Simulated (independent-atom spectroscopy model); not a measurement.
Calculated thin-foil intensities (RBEB ionisation, xraylib yields and rates) for an ideal detector. Only a fixed set of main lines is modelled (Kα, Kβ; from Sc Lℓ, Lη, Lα, Lβ1-4,6,15, Lγ1-3; from Gd Mα and Mβ, which are rough), and Siegbahn partners within 80 eV are merged at their weighted mean. Lines under 0.5 % are left out. Conditions: 200 keV beam, spectrum up to 10 keV.

Q: Which composition gives this spectrum?

| energy (keV) | relative intensity |
| --- | --- |
| 1.293 | 4.3 |
| 1.339 | 1.6 |
| 1.481 | 100.0 |
| 1.523 | 0.50 |
| 1.526 | 43.0 |
| 1.598 | 5.8 |
| 2.195 | 25.5 |
| 2.281 | 13.6 |
| 2.422 | 26.6 |
| 2.525 | 13.6 |
| 3.795 | 1.1 |
| 4.285 | 29.8 |
| 4.620 | 13.3 |
| 4.690 | 5.3 |
| 4.935 | 4.5 |
| 5.281 | 2.1 |
| 5.549 | 1.2 |
| 8.722 | 0.84 |
| 9.419 | 0.85 |
| 9.899 | 1.7 |
| 9.989 | 14.7 |

In this model the signal per atom, relative to the largest, is 0.627 for the peak at 1.481, 0.958 for the peak at 2.195, 1.00 for the peak at 2.422, 0.560 for the peak at 4.285.

A. Cs₂HgBiBr₆
B. Cs₂HgBi₂Br₆
C. Cs₂HgBi₂Br₁₂
D. Cs₂Hg₃Bi₃Br₆

A: A. Assignments: 1.293 Br Lℓ, 1.339 Br Lη, 1.481 Br Lα1,2, 1.523 Br Lβ6, 1.526 Br Lβ1, 1.598 Br Lβ3,4, 2.195 Hg Mα1,2, 2.281 Hg Mβ, 2.422 Bi Mα1,2, 2.525 Bi Mβ, 3.795 Cs Lℓ, 4.285 Cs Lα1,2, 4.620 Cs Lβ1, 4.690 Cs Lβ3,4, 4.935 Cs Lβ2,15, 5.281 Cs Lγ1, 5.549 Cs Lγ2,3, 8.722 Hg Lℓ, 9.419 Bi Lℓ, 9.899 Hg Lα2, 9.989 Hg Lα1. Intensity over signal per atom gives Br 100.0/0.627 ≈ 160, Hg 25.5/0.958 ≈ 27, Bi 26.6/1.00 ≈ 27, Cs 29.8/0.560 ≈ 53, in the ratio 6 : 1 : 1 : 2.
